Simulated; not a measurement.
Fe₃GeTe₂:
```
Fe3GeTe2
1.0
    4.05309     0.00000     0.00000
   -2.02655     3.51008     0.00000
    0.00000     0.00000    37.00000
Fe Ge Te
3 1 2
Cartesian
  0.00000   0.00000  19.73367
  0.00000   0.00000  17.26633
  0.00000   2.34005  18.50000
  2.02655   1.17003  18.50000
  0.00000   2.34005  21.07671
  0.00000   2.34005  15.92329
```
The run is spin-polarised; directions of the spins, atom by atom: ↑ ↑ ↑ 0 0 0.
The layer is periodic in x and y and isolated along z.

Relaxed with PBE.

Question: All from plane-wave PAW PBE, unless another level is named. Give the electronic character.

Answer: metallic.

Question: And the work function?

Answer: 4.16 eV.

Space group P-6m2 (Fe3GeTe2-type). The layer was typed in or built on a layer type; whether it exists free-standing was not checked. The PBE relaxation kept the symmetry of its start; its stability against distortions is not shown here. Spin order of the final state: ferromagnetic, chosen from 2 collinear starts compared on coarse meshes (ties went to the first, and starts can fall back to one state), not a proven ground state. No Hubbard U is applied. Spin–orbit coupling is left out wherever it is not named.

Potentials: the later of the program's two PAW sets.
